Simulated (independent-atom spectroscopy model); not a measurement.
Simulated for a thin foil from relativistic binary-encounter-Bethe cross sections with tabulated yields, Coster-Kronig feeding and branching; no absorption or detector response. Only a fixed set of main lines is modelled (Kα, Kβ; from Sc Lℓ, Lη, Lα, Lβ1-4,6,15, Lγ1-3; from Gd Mα and Mβ, which are rough), and Siegbahn partners within 80 eV are merged at their weighted mean. Lines under 0.5 % are left out. Conditions: 200 keV beam, spectrum up to 10 keV.

Q: Every element of the compound shows at least one peak. Which elements are present, and in what ratio?

```
energy (keV)  relative intensity
       0.183               100.0
       1.041                35.3
```

In this model the signal per atom, relative to the largest, is 0.425 for the peak at 0.183, 1.00 for the peak at 1.041.

A: Na₃B₂₀. Assignments: 0.183 B Kα1,2, 1.041 Na Kα1,2. Intensity over signal per atom gives B 100.0/0.425 ≈ 240, Na 35.3/1.00 ≈ 35, in the ratio 20 : 3.
